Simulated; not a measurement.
## Defects and dopants in GdCo2B2C

Calculated with a plane-wave PAW code (scalar-relativistic, PAW set soft_2), not measured. The host crystal, relaxed (Kohn–Sham gap 0.00 eV):

```cif
data_structure
_symmetry_space_group_name_H-M 'I4/mmm'
_symmetry_Int_Tables_number 139
_cell_length_a 3.5625
_cell_length_b 3.5625
_cell_length_c 10.2803
_cell_angle_alpha 90.000
_cell_angle_beta 90.000
_cell_angle_gamma 90.000
_cell_volume 130.47
loop_
_atom_site_label
_atom_site_type_symbol
_atom_site_symmetry_multiplicity
_atom_site_Wyckoff_symbol
_atom_site_fract_x
_atom_site_fract_y
_atom_site_fract_z
_atom_site_occupancy
B1 B 4 e 0.50000 0.50000 0.14687 1
C1 C 2 b 0.50000 0.50000 0.00000 1
Co1 Co 4 d 0.50000 0.00000 0.25000 1
Gd1 Gd 2 a 0.00000 0.00000 0.00000 1
```

Atoms are relaxed in small periodic supercells at the host's cell. Formation energies are those of the neutral defect, with atoms from and to the elements' standard states and no corrections; they are left out where an element with a U changes, an open 4f shell is known to end too high at times, atoms moved far or the cell holds a carrier in a band. Distances are those to the atoms of the nearest element, out to 1.25 times the shortest (mean and range); atoms of other elements can lie among them. They are left out where the atom moved off its site or the cell is too small to hold the shell. 

| defect | method | host atoms | formation energy (eV) | nearest element, host → defect (Å) | notes |
| --- | --- | --- | --- | --- | --- |
| C on a Co site + Co on a C site | PBE | 18 | – | – | b c d |
| C interstitial | PBE | 18 | 0.59 | – | d e |
| B vacancy | PBE | 18 | ? | ? | a |
| C vacancy | PBE | 18 | -0.22 | 2 B: 1.51 → 1.77 | d |

Notes: a, atoms kept the symmetry of the start, so a distorted state could lie lower; b, atoms moved by 0.8 Å or more, so the name tells the start and not the end, and no energy is given; c, most atoms moved far, the host may distort by itself; d, one start alone; e, one start site alone, and another structure may lie lower.

Q: Fill in the withheld row.

A: formation energy (eV): 3.24; nearest element, host → defect (Å): 1 C: 1.51 → 1.07.

Among the PBE rows the formation energy rises in the order C vacancy (-0.22), C interstitial (0.59), B vacancy (3.24).

Caveats: Gd without a U keeps its half-filled shell, but its 4f levels lie too near the Fermi level; open f or d shells may hold a state above the lowest; small cells.

Wall time of the runs, where recorded: PBE single point (4 runs, 18 atoms), 12 to 36 s each; PBE cell relaxation (4 runs, 6 atoms), 21 to 80 s each; PBE relaxation (4 runs, 17 to 19 atoms), 3.2 to 13 min each. They ran on 8 threads of various AMD EPYC, Arm Neoverse and Intel Xeon processors. Launch command: `dft run input.yaml --threads 8 --pin off --max-ram 14336MiB --backend cpu --events-out ev --progress --plain --runs-dir out`. This isn't a like-for-like benchmark. The machines were shared, and the program was a development build.
